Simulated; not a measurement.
Computed frozen-phonon scan: TaC (rock salt)

Starting cell, TaC (rock salt):

```yaml
crystal:
  lattice:
    - [0.00000, 4.47589, 4.47589]
    - [2.23794, 0.00000, 2.23794]
    - [2.23794, 2.23794, 0.00000]
  atoms:
    - { symbol: C, position: [0.00000, 0.00000, 0.00000] }
    - { symbol: C, position: [0.50000, 0.00000, 0.00000] }
    - { symbol: Ta, position: [0.25000, 0.50000, 0.50000] }
    - { symbol: Ta, position: [0.75000, 0.50000, 0.50000] }
```

The atoms are displaced by Q × the pattern below (from a DFPT mode at L = (0.5, 0.0, 0.0), largest move 1; Q in Å), at fixed cell. It is one choice among 2 degenerate patterns. (q is in reciprocal vectors of the primitive cell; the cell shown is doubled to hold the pattern.)

```
atom       x       y       z
----  ------  ------  ------
Ta3   -0.285   0.520  -0.805
Ta4    0.285  -0.520   0.805
```

Atoms not listed stay in place.

The numbers are results of PBE (plane waves to 420 eV, PAW, scalar-relativistic), not measurements. k mesh 9×18×18 (Γ-centred), Fermi-Dirac smearing 0.05 eV. E stands for the smeared free energy. Stress and pressure are positive under compression. With partly filled bands, energies and forces of such displacements shift with the k mesh and the smearing. Spin-orbit coupling is left out, though Ta is heavy. TaC is run without spin polarisation. TaC was relaxed with its symmetry unable to fall. The PAW data are the program's earlier set. The zero of ΔE is the undisplaced structure.

```
Q (Å)   ΔE (meV/cell)  −dE/dQ from forces (eV/Å)  P (GPa)
------  -------------  -------------------------  -------
-0.280            659                      6.033     13.3
-0.233            413                      4.540      9.2
-0.187            234                      3.162      5.8
-0.140            114                      1.998      3.3
-0.093             43                      1.073      1.4
-0.047             10                      0.430      0.3
0.000               0                      0.000      0.0
0.047              10                     -0.430      0.3
0.093              43                     -1.073      1.4
0.140             114                     -1.998      3.3
0.187             234                     -3.162      5.8
0.233             413                     -4.540      9.2
0.280             659                     -6.033     13.3
```

What the scan shows:

```
Item                                                                                                                  Value
-----------------------------------------------------------  --------------------------------------------------------------
Energy at Q = 0.280 Å                                                                                          659 meV/cell
Space group of the distorted cell                                                           P-1 (No. 2), lowered from Fm-3m
Symmetry of the curve                                                                         even: the same for both signs
Shape of the curve                                           a single well with its minimum at or next to zero displacement
Harmonic wavenumber from the curvature (finite differences)                                                         80 cm⁻¹
Wavenumber by perturbation theory (DFPT, on another k mesh)                                                         79 cm⁻¹
```

(For displaced atoms, the force is minus the slope of the energy, and its curvature is a force constant, which sets phonon frequencies.)
